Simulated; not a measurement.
The relaxed structure here is a generated cell of GaPt: the first start was made by placing the elements on the sites of a structure type, and the end was not matched to a known phase here, so it may be hypothetical.

The end point of a relaxation of GaPt. Space group Fd-3m (No. 227), AFLOW prototype AB_cF16_227_a_b (B32, as in NaTl). All values below come from PBE (plane waves to 420 eV, PAW, scalar-relativistic).

```cif
data_Ga2Pt2
_chemical_formula_sum 'Ga2 Pt2'
_space_group_name_H-M_alt 'P 1'
_space_group_IT_number 1
_cell_length_a 4.48369
_cell_length_b 4.48369
_cell_length_c 4.48369
_cell_angle_alpha 60.000
_cell_angle_beta 60.000
_cell_angle_gamma 60.000
loop_
_space_group_symop_operation_xyz
  'x, y, z'
loop_
_atom_site_label
_atom_site_type_symbol
_atom_site_fract_x
_atom_site_fract_y
_atom_site_fract_z
_atom_site_occupancy
Ga1 Ga 0.75000 0.75000 0.75000 1
Ga2 Ga 0.50000 0.50000 0.50000 1
Pt1 Pt 0.00000 0.00000 0.00000 1
Pt2 Pt 0.25000 0.25000 0.25000 1
```

| Item | Result |
|---|---|
| Volume per atom | 15.93 Å³ |
| Band gap | zero (metallic) |
| Density of states at the Fermi level | about 0.53 states/eV/atom (0.05 eV Fermi–Dirac broadening, 13×13×13 k-mesh) |
| Shortest distances | Ga–Ga 2.75 Å; Ga–Pt 2.75 Å; Pt–Pt 2.75 Å |
| k-mesh | 13×13×13 |

Band energies at high-symmetry points (eV from the Fermi level; labels of this space group; no spin-orbit coupling), from −5 eV up to 1.2 eV:

```json
[
 {"point": "Γ", "energies": "-4.58 -4.58 -4.58 -4.30 -4.30 -3.33 -3.33 -3.33 -1.10 -1.10 -0.24"},
 {"point": "X", "energies": "-4.27 -4.27 -2.81 -2.81 -2.58 -2.58 -1.54 -1.54 -1.49 -1.49"},
 {"point": "U", "energies": "-4.71 -4.68 -3.74 -3.43 -3.15 -3.00 -1.91 -1.61 -1.34 -1.26 -0.85"},
 {"point": "K", "energies": "-4.71 -4.68 -3.74 -3.43 -3.15 -3.00 -1.91 -1.61 -1.34 -1.26 -0.85"},
 {"point": "L", "energies": "-4.28 -4.28 -4.20 -2.17 -2.17 -2.00 -1.65 -1.65 0.03"},
 {"point": "W", "energies": "-4.03 -4.03 -3.77 -3.77 -1.97 -1.97 -1.63 -1.63 -1.41 -1.41"}
]
```

No spin polarisation in the result.

The run could not lose the symmetry of its start: the end is stationary, and may be a saddle point rather than a minimum.

All atoms sit on sites fixed by symmetry, so only the cell could relax.
